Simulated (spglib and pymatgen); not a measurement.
Space group P-3m1 (No. 164); a = 3.9924 Å, b = 3.9924 Å, c = 7.0324 Å, α = 90.00°, β = 90.00°, γ = 120.00°

```tsv
atom	site	symmetry	x	y	z
Hf	1a	-3m.	0.0000	0.0000	0.0000
Te	2d	3m.	0.3333	0.6667	0.2473
```

All Hf atoms are moved by 0.15 Å along [100], the rest is kept.

Question: Give the symmetry of the changed crystal and its independent sites.

Answer: Monoclinic, point group 2 (order 2, from 12), Pearson symbol mS6. (No energy is implied.) Sites in one of the equivalent settings:

Space group C2 (No. 5); a = 6.9150 Å, b = 3.9924 Å, c = 7.0324 Å, α = β = γ = 90.00°

| atom | site | symmetry | x | y | z |
|---|---|---|---|---|---|
| Hf | 2a | 2 | 0.0000 | 0.9624 | 0.0000 |
| Te | 4c | 1 | 0.3333 | 0.0000 | 0.2473 |

The structure is the DFT-relaxed one (GGA, GGA+U or r2SCAN) of Materials Project entry mp-32887. By spglib and pymatgen, symprec 0.01 Å.
